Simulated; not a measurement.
YMgGa, vacancy hop by nudged elastic band

Input:

```yaml
crystal:
  lattice:
    - [3.60914683, 6.25122568, 0.0]
    - [-3.609148, 6.25122635, 0.0]
    - [0.0, 0.0, 8.77945]
  atoms:
    - { symbol: "Y", position: [0.57207233, 0.42989442, 0.24862157] }
    - { symbol: "Y", position: [0.43295665, 0.00139518, 0.24900061] }
    - { symbol: "Y", position: [-0.00806844, 0.57637843, 0.24944965] }
    - { symbol: Ga, position: [0.33459793, 0.32672948, -0.00128911] }
    - { symbol: Ga, position: [0.67334479, 0.66188453, -0.00169344] }
    - { symbol: Ga, position: [0.00700421, -0.00264687, 0.25230884] }
    - { symbol: Mg, position: [0.7598267, -0.00507866, -0.00278042] }
    - { symbol: Mg, position: [0.00391954, 0.24302923, -0.00230406] }
    - { symbol: "Y", position: [0.5776566, 0.42188585, 0.7453227] }
    - { symbol: "Y", position: [0.4280493, 0.00031321, 0.74679809] }
    - { symbol: "Y", position: [0.00074136, 0.56800581, 0.75340753] }
    - { symbol: Ga, position: [0.33087093, 0.33507298, 0.50118975] }
    - { symbol: Ga, position: [0.66808424, 0.6659737, 0.49795492] }
    - { symbol: Ga, position: [-0.00419352, 0.00138237, 0.75174383] }
    - { symbol: Mg, position: [0.24762551, 0.75457603, 0.50006836] }
    - { symbol: Mg, position: [0.75630815, -0.00349457, 0.49770316] }
    - { symbol: Mg, position: [0.00038487, 0.24531979, 0.50193574] }
kpoints:
  mp_grid: { grid: [2, 2, 2] }
magnetization:
  spin_polarized: false
scf:
  occupations: { method: cold, width: 0.15 }
hamiltonian:
  pseudopotentials: { kind: paw }
  xc: pbe
basis:
  ecutwfc: 420
neb:
  images: 3
  relax_end_points: true
  climbing: true
  f_tol: 0.1
  max_iterations: 40
  order_check: false
  final_atoms:
    - { symbol: "Y", position: [0.57207233, 0.42989442, 0.24862157] }
    - { symbol: "Y", position: [0.43295665, 0.00139518, 0.24900061] }
    - { symbol: "Y", position: [-0.00806844, 0.57637843, 0.24944965] }
    - { symbol: Ga, position: [0.33459793, 0.32672948, -0.00128911] }
    - { symbol: Ga, position: [0.67334479, 0.66188453, -0.00169344] }
    - { symbol: Ga, position: [0.00700421, -0.00264687, 0.25230884] }
    - { symbol: Mg, position: [0.7598267, -0.00507866, -0.00278042] }
    - { symbol: Mg, position: [0.24398805, -0.24144928, 0.00100081] }
    - { symbol: "Y", position: [0.5776566, 0.42188585, 0.7453227] }
    - { symbol: "Y", position: [0.4280493, 0.00031321, 0.74679809] }
    - { symbol: "Y", position: [0.00074136, 0.56800581, 0.75340753] }
    - { symbol: Ga, position: [0.33087093, 0.33507298, 0.50118975] }
    - { symbol: Ga, position: [0.66808424, 0.6659737, 0.49795492] }
    - { symbol: Ga, position: [-0.00419352, 0.00138237, 0.75174383] }
    - { symbol: Mg, position: [0.24762551, 0.75457603, 0.50006836] }
    - { symbol: Mg, position: [0.75630815, -0.00349457, 0.49770316] }
    - { symbol: Mg, position: [0.00038487, 0.24531979, 0.50193574] }
```

Launch command:

```bash
dft run input.yaml --threads 4 --pin off --max-ram 8192MiB --backend cpu --events-out ev --progress --plain --runs-dir out
```

Origin of the cell: a database entry, scaled a little.

The cell is 1×1×2 cells of YMgGa with one Mg taken out; atom 8 (Mg) hops into the empty site, 3.03 Å away before the end points are relaxed. All atoms were shaken by about 0.02 Å first.

Output (shortened):

```
Warning: neb: disabling space-group detection — the band's intermediate images generally break the endpoint symmetry, so no spatial operation reduces the k-mesh or symmetrises the density, ex […]
Pseudopotentials: kind: paw
Pseudopotential: Y, paw, valence charge 11, recommended cutoff 420 eV (normal), Y.paw
Pseudopotential: Ga, paw, valence charge 13, recommended cutoff 420 eV (normal), Ga.paw
Pseudopotential: Mg, paw, valence charge 10, recommended cutoff 420 eV (normal), Mg.paw
Functional definition: PBE
  exchange = pbe_x(kappa = kappa, mu = beta*pi^2/3)
  correlation = pbe_c(beta = beta)
parallel-image band execution: 3 concurrent image workers
NEB image 0
Crystal: 17 atoms, lattice volume = 396.157 Å³
Basis set: ecut = 420 eV, 7685 PW (Γ), exchange–correlation on 100×100×120 points (8 copies of the dense FFT grid, shifted against one another)
[… 9 lines left out …]
Initial density: superposition of atomic densities (neutral atoms: chi_scale 0, normalization atom), corrected by the library's trained network
Functional: x = pbe(κ = 0.804, μ = 0.219515), c = pbe(β = 0.066725)
SCF iter   1: F=—  HF=-55416.413218 eV  Δρ=2.43e-3  dr2=1.00e-1
SCF iter   2: F=—  HF=-55416.406928 eV  S|Δr|=    0.00e0  Δρ=1.48e-3  dr2=3.51e-2
SCF iter   3: F=—  HF=-55416.403310 eV  S|Δr|=    0.00e0  Δρ=5.95e-4  dr2=2.33e-3
[… 4 lines left out …]
SCF iter   8: F=—  HF=-55416.402367 eV  S|Δr|=    0.00e0  Δρ=1.15e-5  dr2=1.80e-6
SCF iter   9: F=—  HF=-55416.402367 eV  S|Δr|=    0.00e0  Δρ=3.68e-6  dr2=2.09e-7
SCF iter  10: F=-55416.402367 eV  HF=-55416.402367 eV  S|Δr|=    0.00e0  Δρ=1.74e-6  dr2=2.70e-8
NEB iter   1: max|band force component| = 1.593e0 eV/Å  barrier→ = 1.1761 eV  barrier← = 1.1760 eV  Δτ_max = 0.1965 Å  (53 SCF iters)
NEB iter   2: max|band force component| = 7.839e-1 eV/Å  barrier→ = 0.6565 eV  barrier← = 0.6565 eV  Δτ_max = 0.1524 Å  (30 SCF iters)
NEB iter   3: max|band force component| = 1.245e-1 eV/Å  barrier→ = 0.5698 eV  barrier← = 0.5697 eV  CI = image 2  Δτ_max = 0.0432 Å  (26 SCF iters)
NEB iter   4: max|band force component| = 2.173e-2 eV/Å  barrier→ = 0.5613 eV  barrier← = 0.5613 eV  CI = image 2  Δτ_max = 0.0000 Å  (21 SCF iters)
--- NEB band (5 images, 4 band iterations, 130 SCF iterations, 53 more in tests of the images' electronic states and relaxations of end points) ---
  forward barrier  = 0.561346 eV
  backward barrier = 0.561304 eV
  lagrangian_above_aufbau_ev (what the smearing adds, to first order; not taken off the barriers): saddle image -0.025906 eV, end points +0.033905 and +0.033960 eV
  climbing image's point = of an order that was not read
  energies are F+E_penalty+E_count in eV, relative to image 0
  image     s (Å)  Δ vs image 0  max|band force component| (eV/Å)
      0    0.0000      0.000000                                 —
      1    0.7519      0.356926                          1.235e-2
  *   2    1.5038      0.561346                          2.173e-2
      3    2.2553      0.356871                          1.164e-2
      4    3.0067      0.000042                                 —
```

The converged band:

| image | path over all atoms (Å) | ΔF (eV) | Mg x | y | z (Å) |
| --- | --- | --- | --- | --- | --- |
| 0 | 0.00 | 0.000 | -0.77 | 1.50 | -0.01 |
| 1 | 0.75 | 0.357 | -0.09 | 1.32 | -0.01 |
| 2 | 1.50 | 0.561 | 0.61 | 1.04 | -0.01 |
| 3 | 2.26 | 0.357 | 1.20 | 0.57 | -0.01 |
| 4 | 3.01 | 0.000 | 1.70 | 0.07 | 0.00 |

Highest image (2), forces in eV/Å:

```xyz
17
Lattice="3.609 6.251 0.000 -3.609 6.251 0.000 0.000 0.000 8.779" Properties=species:S:1:pos:R:3:forces:R:3 pbc="T T T" image=2
Y     0.468    6.238    2.070   -0.002    0.001   -0.013
Y     1.590    2.738    2.335    0.009    0.014    0.005
Y    -2.036    3.517    2.070    0.001   -0.002   -0.012
Ga    0.130    3.988   -0.006    0.008   -0.021    0.001
Ga   -0.207    8.349   -0.005   -0.022   -0.004   -0.001
Ga   -0.020   -0.051    2.272   -0.005   -0.008    0.009
Mg    2.764    4.772   -0.006    0.006    0.011    0.000
Mg    0.611    1.041   -0.006   -0.002   -0.004    0.000
Y     0.468    6.238    6.698   -0.002    0.000    0.013
Y     1.590    2.738    6.434    0.008    0.015   -0.005
Y    -2.037    3.517    6.698    0.002   -0.001    0.013
Ga   -0.038    4.189    4.384    0.003    0.004   -0.001
Ga    0.052    8.305    4.384    0.002    0.005    0.000
Ga   -0.020   -0.051    6.496   -0.005   -0.009   -0.009
Mg   -1.830    6.214    4.384   -0.005   -0.003    0.000
Mg    2.754    4.754    4.384    0.005    0.008    0.000
Mg   -0.908    1.515    4.384    0.000   -0.006    0.000
```

Barrier of this path: 0.56 eV forwards, 0.56 eV backwards, after 4 band iterations.

Caveats: the k mesh is coarse if the cell is a metal; a small cell with a neutral vacancy and no spin, whose shape can make like sites unlike; the cell is held at a rescaled volume, and strain moves barriers; the hop was drawn among near neighbours and need not be the easiest path; few images and a loose tolerance, and neither the top nor the ends were tested for their order.

The run took 2.6 min on 4 threads of Arm Neoverse V1 (shared host), peak memory 2.1 GiB, from the program's own first density.
